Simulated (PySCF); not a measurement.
Data sheet of O2Ti (SMILES [O]=[Ti]=[O])

**Molecular properties.** Dipole moment: 6.75 D (B3LYP/def2-TZVPD, PySCF) [1]. Dipole moment: 6.40 D (PBE/def2-TZVPD, PySCF) [1]. Dipole moment: 6.29 D (PBE/def2-TZVPD, PySCF) [2]. Dipole moment: 6.89 D (ωB97X/def2-TZVPD, PySCF) [2]. Highest occupied level: -7.13 eV (B3LYP/def2-TZVPD, PySCF) [1]. Highest occupied level: -5.81 eV (PBE/def2-TZVPD, PySCF) [1]. Highest occupied level: -5.80 eV (PBE/def2-TZVPD, PySCF) [2]. Highest occupied level: -9.73 eV (ωB97X/def2-TZVPD, PySCF) [2]. Mean static polarisability: 34.5 bohr³ (B3LYP/def2-TZVPD, PySCF) [1]. Mean static polarisability: 35.8 bohr³ (PBE/def2-TZVPD, PySCF) [1]. Mean static polarisability: 35.1 bohr³ (PBE/def2-TZVPD, PySCF) [2]. Mean static polarisability: 33.5 bohr³ (ωB97X/def2-TZVPD, PySCF) [2]. Orbital gap: 3.84 eV (B3LYP/def2-TZVPD, PySCF) [1]. Orbital gap: 2.30 eV (PBE/def2-TZVPD, PySCF) [2]. Orbital gap: 2.25 eV (PBE/def2-TZVPD, PySCF) [1]. Orbital gap: 8.89 eV (ωB97X/def2-TZVPD, PySCF) [2].

[1] gas phase, geometry TPSSh-D3(BJ)/def2-TZVP. [2] gas phase, geometry ωB97X-D3(BJ)/def2-TZVP.

Levels differ between rows, so values are not all on one footing.
